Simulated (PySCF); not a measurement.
A molecule has these computed properties:

- highest occupied level (B3LYP/def2-TZVPD, PySCF; gas phase, geometry PBE0-D3(BJ)/def2-TZVP) = -8.16 eV
- highest occupied level (PBE/def2-TZVPD, PySCF; gas phase, geometry PBE0-D3(BJ)/def2-TZVP) = -7.40 eV
- dipole moment (B3LYP/def2-TZVPD, PySCF; gas phase, geometry PBE0-D3(BJ)/def2-TZVP) = 0.14 D
- orbital gap (PBE/def2-TZVPD, PySCF; gas phase, geometry PBE0-D3(BJ)/def2-TZVP) = 3.05 eV
- orbital gap (B3LYP/def2-TZVPD, PySCF; gas phase, geometry PBE0-D3(BJ)/def2-TZVP) = 4.74 eV
- dipole moment (PBE/def2-TZVPD, PySCF; gas phase, geometry PBE0-D3(BJ)/def2-TZVP) = 0.20 D
- mean static polarisability (PBE/def2-TZVPD, PySCF; gas phase, geometry PBE0-D3(BJ)/def2-TZVP) = 83.3 bohr³
- mean static polarisability (B3LYP/def2-TZVPD, PySCF; gas phase, geometry PBE0-D3(BJ)/def2-TZVP) = 81.6 bohr³

Question: Which substance is it?
A) H3ISi (SMILES [SiH3]I)
B) H3IZr (SMILES [ZrH3][I])
C) H3ITi (SMILES [TiH3][I])
D) I2Sb (SMILES [I][Sb][I], multiplicity 2)

Answer: C, H3ITi (SMILES [TiH3][I]). The others differ: H3ISi (SMILES [SiH3]I) has dipole moment 1.11 D (PBE/def2-TZVPD, PySCF; gas phase, geometry B3LYP-D3(BJ)/def2-TZVP) and orbital gap 4.81 eV (PBE/def2-TZVPD, PySCF; gas phase, geometry B3LYP-D3(BJ)/def2-TZVP); H3IZr (SMILES [ZrH3][I]) has dipole moment 0.11 D (PBE/def2-TZVPD, PySCF; gas phase, geometry B3LYP-D3(BJ)/def2-TZVP) and orbital gap 3.56 eV (PBE/def2-TZVPD, PySCF; gas phase, geometry B3LYP-D3(BJ)/def2-TZVP); I2Sb (SMILES [I][Sb][I], multiplicity 2) has dipole moment 1.78 D (B3LYP/def2-TZVPD, PySCF; gas phase, geometry B3LYP-D3(BJ)/def2-SVP) and dipole moment 1.57 D (PBE/def2-TZVPD, PySCF; gas phase, geometry B3LYP-D3(BJ)/def2-SVP).
